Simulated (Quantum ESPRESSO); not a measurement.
```
CaZrF6
1.0
    0.00000     4.24701     4.31103
    4.24701     0.00000     4.31103
    4.24701     4.24701     0.00000
Ca Zr F
1 1 6
Direct
  0.50000   0.50000   0.50000
  0.00000   0.00000   0.00000
  0.76281   0.23719   0.23719
  0.23719   0.76281   0.76281
  0.23719   0.76281   0.23719
  0.76281   0.23719   0.76281
  0.23498   0.23498   0.76502
  0.76502   0.76502   0.23498
```
The cell was made here from a computed Materials Project entry: strained by +1 % along the cube axis and by -0.5 % across it, atoms relaxed (PBE without dispersion, pw.x of a modified build of Quantum ESPRESSO, symmetry kept). The parent is CaZrF6 in Fm-3m; whether this form has been observed was not checked. Stability against distortions was not tested. The run has no spin polarisation.

A lattice sum over point charges, one formal value an element (Ca +2, Zr +4, F -1), with no Sternheimer factor, costs far less than a self-consistent run. Taken along the main axis of each site's self-consistent tensor, it gives:

| site | V along that axis, point charges (a.u.) |
|---|---|
| Ca (atom 1) | 0.003 |
| Zr (atom 2) | 0.001 |
| F1 (atoms 3, 4, 5, 6) | 0.171 |
| F2 (atoms 7, 8) | 0.164 |

### Question
How do the values of a PBE PAW density (pw.x of Quantum ESPRESSO, JTH datasets) with the all-electron reconstruction of Petrilli and co-workers compare?

### Answer
| site | Vzz, PAW (a.u.) | PAW over point charges |
|---|---|---|
| Ca | 0.105 | – |
| Zr | 0.084 | – |
| F1 | 0.420 | 2.5 |
| F2 | 0.453 | 2.8 |
  Cores are frozen. Against all-electron runs on small test molecules, this scheme's |Vzz| missed by −6 to +4 % (−29 % in KF) on F. Ca, Zr had no test against all-electron runs.
